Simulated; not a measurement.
# Calculated with an electronic-structure code: LaCuSe, settings compared

input.yaml:

```yaml
crystal:
  lattice:
    - [4.118158, 0.0, 0.0]
    - [-2.059079, 3.566433, 0.0]
    - [0.0, 0.0, 9.398857]
  atoms:
    - { symbol: Se, position: [0.3333, 0.6667, 0.25] }
    - { symbol: Se, position: [0.6666, 0.3333, 0.75] }
    - { symbol: La, position: [0.0, 0.0, 0.0] }
    - { symbol: La, position: [0.0, 0.0, 0.5] }
    - { symbol: Cu, position: [0.3333, 0.6667, 0.75] }
    - { symbol: Cu, position: [0.6666, 0.3333, 0.25] }
  symmetry: { tolerance: 0.0003 }
kpoints:
  mp_grid: { grid: [5, 5, 2], shift: [0, 0, 0] }
magnetization:
  spin_polarized: false
scf:
  occupations: { method: fermi_dirac }
hamiltonian:
  pseudopotentials: { kind: paw }
  xc: pbe
basis:
  ecutwfc: 420
output:
  forces: true
  stress: true
  eigenvalues: true
  write_density: true
  write_potential: true
  elf: true
  volumetric_format: npy
```

The command:

```bash
dft run input.yaml --threads 1 --pin off --max-ram 2560MiB --backend cpu --events-out ev --progress --plain --runs-dir out
```

Origin of the cell: a known structure type with other elements, at an estimated volume, so it need not be a known compound.

The smearing width isn't typed, so it takes its default of 0.1 eV.

Output of this run (shortened):

```
SCF iter   1: F=—  HF=-36693.924776 eV  Δρ=5.30e-3  dr2=6.06e-2
SCF iter   2: F=—  HF=-36693.917419 eV  Δρ=3.72e-3  dr2=3.01e-2
SCF iter   3: F=—  HF=-36693.914369 eV  Δρ=3.72e-3  dr2=1.85e-2
SCF iter   4: F=—  HF=-36693.910009 eV  Δρ=7.52e-4  dr2=1.59e-3
SCF iter   5: F=—  HF=-36693.909620 eV  Δρ=5.13e-4  dr2=3.78e-4
SCF iter   6: F=—  HF=-36693.909562 eV  Δρ=8.17e-5  dr2=1.33e-5
SCF iter   7: F=—  HF=-36693.909549 eV  Δρ=1.18e-4  dr2=1.35e-5
SCF iter   8: F=—  HF=-36693.909548 eV  Δρ=2.30e-5  dr2=6.81e-7
SCF iter   9: F=-36693.909548 eV  HF=-36693.909548 eV  Δρ=6.14e-6  dr2=6.36e-8
SCF 1 converged in 9 iterations: F = -36693.909548 eV  dr2 = 6.36e-8
SCF converged after 9 iterations
Free energy (F): -36693.909548 eV
Harris-Foulkes:  -36693.909548 eV  (|F-HF|=5.29e-9)
Internal energy: -36693.800019 eV  (E = F + TS)
E sigma→0 (E₀):  -36693.854783 eV
Entropy (-TS):   -0.109529 eV (-18.255 meV/atom)
Fermi energy:    12.883163 eV
--- Per-component energies (eV) ---
  E_band       = -1634.774752
  E_kinetic    = 1220.236830
  E_local      = -17269.347004  (includes V_loc(G=0)·N_el)
  E_nonlocal   = -212.757697
  E_hartree    = 7977.590095
  E_xc         = -665.500043
  E_vxc        = -722.031687  (∫ρ·V_xc dr)
  E_paw        = -17988.556537  (= ΣΔE_a)
  E_vpaw       = -606.059142  (= ΣTr[D̂ρ^β])
  E_aug_tail   = -0.000644  (compensation charges beyond the density's cutoff)
  E_ewald      = -9755.465019
  E_smearing   = -0.109529  (= −TS)
  Σ components = -36693.909548   (vs F -36693.909548, Δ=0.00e0)
--- Forces (eV/Å), atoms counted from 1 ---
  atom   1  Se    -0.000000     0.000000     0.000000
  atom   2  Se     0.000000    -0.000000     0.000000
  atom   3  La    -0.000000    -0.000000     0.000000
  atom   4  La    -0.000000    -0.000000     0.000000
  atom   5  Cu    -0.000000     0.000000     0.000000
  atom   6  Cu     0.000000    -0.000000     0.000000
  max |Σ_I F_I| component: 3.70e-17 eV/Å
--- Stress (GPa, compression-positive) ---
       -0.725863       0.000000       0.000000
        0.000000      -0.725863       0.000000
        0.000000       0.000000      -6.148888
  P = ⅓ Tr σ = -2.5335 GPa (-25.335 kbar)
```

The same input was run again with these changes:

1. `accuracy` default → medium
2. `crystal.symmetry` { tolerance: 0.0003 } → { detect: false }
3. `scf.occupations.method` fermi_dirac → tetrahedron_uncorrected; `basis.ecutwfc` 420 → "29.4 Ry"; `basis.ecutrho_ratio` default → 6
4. `magnetization.spin_polarized` false → [1, 2]; `scf.max_iter` default → 75; typed moments: none

```tsv
run	end	SCF iterations	P (GPa)	max force component (eV/Å)	moment (μB)	ΔE(σ→0) (meV/atom)
base	converged	9	-2.53	0.000	–	0
1	converged	9	-2.53	0.000	–	0.00
2	converged	10	-2.53	0.002	–	0.00
3	converged	9	-2.80	0.000	–	6.59
4	input refused	0	–	–	–	–
```

Energies are compared only where functional, datasets, charge and starting cell are the same.

Caveats of the base run: no moments, though an odd count or open d shells may carry them; no spin-orbit coupling, though heavy elements are present; the k mesh is coarse if the cell is a metal.

Run 3: the cutoff lies below the datasets' advice.

The base run ran for 7.5 s on 1 thread of Intel(R) Xeon(R) Platinum 8259CL CPU @ 2.50GHz (Skylake/Cascade Lake) (shared host), peak memory 0.49 GiB, from the program's own first density.
